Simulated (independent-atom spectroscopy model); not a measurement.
# X-ray reflectivity of Pd / La₂O₃ / Al₂O₃

Model calculation of the specular X-ray reflectivity by Parratt recursion with Névot-Croce roughness and Henke factors; no beam divergence or background; θ is the grazing angle of incidence, not 2θ. Photon energy 10000 eV; layers from the top.

```
layer  density (g/cm³)  thickness (nm)  roughness of its top (nm)
   Pd            10.33            4.81                       0.53
La₂O₃              5.6            7.28                       0.98
Al₂O₃             3.95       substrate                       0.69
```

| θ (°) | log₁₀ R |
| --- | --- |
| 0.1 | -0.02 |
| 0.15 | -0.03 |
| 0.2 | -0.05 |
| 0.25 | -0.15 |
| 0.3 | -0.32 |
| 0.35 | -0.58 |
| 0.4 | -0.86 |
| 0.45 | -1.10 |
| 0.5 | -1.31 |
| 0.55 | -1.56 |
| 0.6 | -1.88 |
| 0.65 | -2.26 |
| 0.7 | -2.63 |
| 0.75 | -2.84 |
| 0.8 | -2.96 |
| 0.85 | -3.10 |
| 0.9 | -3.24 |
| 0.95 | -3.31 |
| 1 | -3.31 |
| 1.05 | -3.34 |
| 1.1 | -3.44 |
| 1.15 | -3.60 |
| 1.2 | -3.79 |
| 1.25 | -3.95 |
| 1.3 | -4.06 |
| 1.35 | -4.16 |
| 1.4 | -4.30 |
| 1.45 | -4.47 |
| 1.5 | -4.63 |
| 1.55 | -4.73 |
| 1.6 | -4.79 |
| 1.65 | -4.87 |
| 1.7 | -4.99 |
| 1.75 | -5.13 |
| 1.8 | -5.27 |
| 1.85 | -5.37 |
| 1.9 | -5.46 |
| 1.95 | -5.57 |
| 2 | -5.71 |
| 2.05 | -5.86 |
| 2.1 | -5.99 |
| 2.15 | -6.10 |
| 2.2 | -6.20 |
| 2.25 | -6.32 |
| 2.3 | -6.46 |
| 2.35 | -6.60 |
| 2.4 | -6.73 |
| 2.45 | -6.85 |
| 2.5 | -6.97 |
| 2.55 | -7.09 |
| 2.6 | -7.24 |
| 2.65 | -7.38 |
| 2.7 | -7.52 |
| 2.75 | -7.64 |
| 2.8 | -7.77 |
| 2.85 | -7.91 |
| 2.9 | -8.06 |
| 2.95 | -8.21 |
| 3 | -8.35 |
| 3.05 | -8.49 |

The reflectivity stays below one half from 0.3° on. Away from its ends the grid shows no minima deeper than 0.02 in log₁₀ R, and log₁₀ R is -8.5 at 3.05°.
